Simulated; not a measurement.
TaP in space group P-6m2 (No. 187; Ta on 1e, P on 1b) at seven volumes, DFT-PBEsol with PAW potentials, shape and atoms relaxed at each. One row is withheld.

```csv
V (Å³/atom),P (GPa)
14.084,24.05
14.548,14.77
15.012,6.81
15.476,-0.01
15.941,-5.84
16.405,?
16.869,-15.15
```

Question: Fit the shown pressures and predict the withheld one.

Answer: P = (3/2)B₀(x^(7/2) − x^(5/2))[1 + (3/4)(B′ − 4)(x − 1)] with x = (V₀/V)^(2/3). Least squares on the six rows gives V₀ = 15.476 Å³/atom, B₀ = 210 GPa, B′ = 4.13. At V = 16.405, x = 0.9619 and P = -10.86 GPa. The run itself gave -10.84 GPa.

The first step of the workflow began from a Materials Project structure, measured or hypothetical; the Crystallography Open Database copy checked does not list it. COD files the formula under space group No. 141, so this cell is another polymorph or a model. Its standing as an ambient phase is unchecked. The PBEsol relaxation kept the symmetry of its start; of distortions, only those at the zone centre were tested. The run is not spin-polarised. Scalar-relativistic: spin–orbit coupling is off unless named, which matters more the heavier the elements.

Potentials: the earlier of the program's two PAW sets. The files were generated under PBE; for other functionals the program regenerates the frozen cores, and for LDA and PBEsol the local potential too.
